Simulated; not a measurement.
Input deck for the program, then the block of the output on the nuclei.

The cell is a computed structure from the Materials Project (it need not be an observed phase), atoms as given.

```yaml
crystal:
  lattice:
    - [-2.9888745628, 2.9888745628, 5.6642966801]
    - [2.9888745628, -2.9888745628, 5.6642966801]
    - [2.9888745628, 2.9888745628, -5.6642966801]
  atoms:
    - { symbol: Cd, position: [0.25, 0.75, 0.5] }
    - { symbol: Cd, position: [0.5, 0.5, 0.0] }
    - { symbol: Ge, position: [0.0, 0.0, 0.0] }
    - { symbol: Ge, position: [0.75, 0.25, 0.5] }
    - { symbol: As, position: [0.875, 0.34621757, 0.97121757] }
    - { symbol: As, position: [0.65378243, 0.625, 0.52878243] }
    - { symbol: As, position: [0.375, 0.90378243, 0.02878243] }
    - { symbol: As, position: [0.09621757, 0.125, 0.47121757] }
kpoints:
  mp_grid: { grid: [7, 7, 7] }
scf:
  occupations: { method: fermi_dirac, width: 0.02 }
hamiltonian:
  xc: r2scan
  pseudopotentials: { kind: paw }
output:
  forces: true
  stress: true
  populations: true
  efg:
    quadrupole_moments_barn: { Ge: -0.196, As: 0.311 }
    contact_densities: true
```

```sh
dft run input.yaml --threads 1 --pin off --max-ram 3072MiB --backend cpu --events-out ev --progress --plain --runs-dir out
```

Of the output, the block on the nuclei alone is shown; the set-up, the SCF iterations, energies, forces and stress are cut. One atom of each set with nearly equal values is shown.

```
--- PAW observables at the nuclei: V_zz in 10²¹ V/m², potentials from the cell's mean, atoms counted from 1 ---
  atom   1  Cd V_zz =    +4.451248   η = 0.0000   by run symmetry: allowed
            electrostatic potential = -7704.506447 V   contact ρ = 1035242.086650 e/Å³
  atom   3  Ge V_zz =    +0.260943   η = 0.0000   by run symmetry: allowed   C_q = -1.2367 MHz
            electrostatic potential = -4321.086744 V   contact ρ = 210067.406471 e/Å³
  atom   5  As V_zz =   -17.318171   η = 0.7439   by run symmetry: allowed   C_q = -130.2317 MHz
            electrostatic potential = -4514.850191 V   contact ρ = 235294.604117 e/Å³
```

Hardware: 1 thread of Arm Neoverse V2 (aarch64; 8 cores open to the job, memory cap 3.0 GiB, no GPU), a shared host with a load of 0.5 a core. Wall time 2.5 min, CPU time 2.5 min, peak memory 1.3 GiB.

Without spin–orbit coupling (the program notes it for Cd) the gradients can shift by some per cent, and by up to a factor of two, as the program warns. With a gap of 0.10 eV under a smearing of 0.02 eV the band edges are partly filled, so small gradients can hang on the smearing and the k-mesh.
